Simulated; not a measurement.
Data:

hypothetical TaAs (CsCl type)

```cif
data_AsTa
_chemical_formula_sum 'Ta1 As1'
_space_group_name_H-M_alt 'Pm-3m'
_space_group_IT_number 221
_space_group_name_Hall '-P 4 2 3'
_cell_length_a 3.21452
_cell_length_b 3.21452
_cell_length_c 3.21452
_cell_angle_alpha 90.000
_cell_angle_beta 90.000
_cell_angle_gamma 90.000
loop_
_atom_site_label
_atom_site_type_symbol
_atom_site_symmetry_multiplicity
_atom_site_Wyckoff_symbol
_atom_site_fract_x
_atom_site_fract_y
_atom_site_fract_z
_atom_site_occupancy
Ta1 Ta 1 a 0.00000 0.00000 0.00000 1
As1 As 1 b 0.50000 0.50000 0.50000 1
```

This relaxed cell (volume V₀) is scaled evenly in all directions, its shape held. Symmetry pins the atoms to their sites.

Method: PBE (plane waves to 420 eV, PAW, scalar-relativistic). k mesh 14×14×14 (Γ-centred), Fermi-Dirac smearing 0.05 eV. The energy includes the smearing's −TS. Compression counts positive. Spin-orbit coupling is left out, though Ta is heavy. TaAs is run without spin polarisation. TaAs was placed on the CsCl prototype; in this space group it isn't among the measured cells at hand, so it is a hypothetical phase, unless it forms under other conditions. TaAs was relaxed with its symmetry unable to fall. ΔE is measured from the relaxed starting cell.

The scan covers V/V₀ from 0.940 to 1.060 in 9 points.

Task: What bulk modulus B₀ follows from a third-order Birch-Murnaghan fit?

Result: 179 GPa.

Task: What is the fitted pressure derivative B₀′?

Result: 4.4.

(A scan under strain: stresses follow from slopes of the energy per volume, elastic moduli from its curvatures.)
